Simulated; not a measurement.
Ga$_{2}$OS$_{2}$:
```yaml
crystal:
  lattice:
    - [3.40968, 0.00000, 0.00000]
    - [-1.70484, 2.95287, 0.00000]
    - [0.00000, 0.00000, 38.00000]
  atoms:
    - { symbol: O, position: [0.33333, 0.66667, 0.42625] }
    - { symbol: Ga, position: [0.66667, 0.33333, 0.43977] }
    - { symbol: S, position: [0.66667, 0.33333, 0.49942] }
    - { symbol: Ga, position: [0.00000, 0.00000, 0.54033] }
    - { symbol: S, position: [0.33333, 0.66667, 0.57375] }
```
Free-standing layer in the xy plane with vacuum along z and no interaction between images.

Relaxed with PBE.

Problem. All from plane-wave PAW PBE, unless another level is named. Give the electronic character.

Solution. metallic.

Problem. Give the work function.

Solution. 6.35 from the upper, 4.56 eV from the lower vacuum level.

Problem. Predict the gap with spin–orbit coupling.

Solution. none.

Space group P3m1 (polar In2Se3 (zinc-blende-like, planes O-Ga-S-Ga-S)-type). The layer was typed in or built on a layer type; whether it exists free-standing was not checked. Symmetry was held in the PBE relaxation; its stability against distortions is not shown here. Scalar-relativistic: spin–orbit coupling is off unless named, which matters more the heavier the elements.

Potentials: the later of the program's two PAW sets.
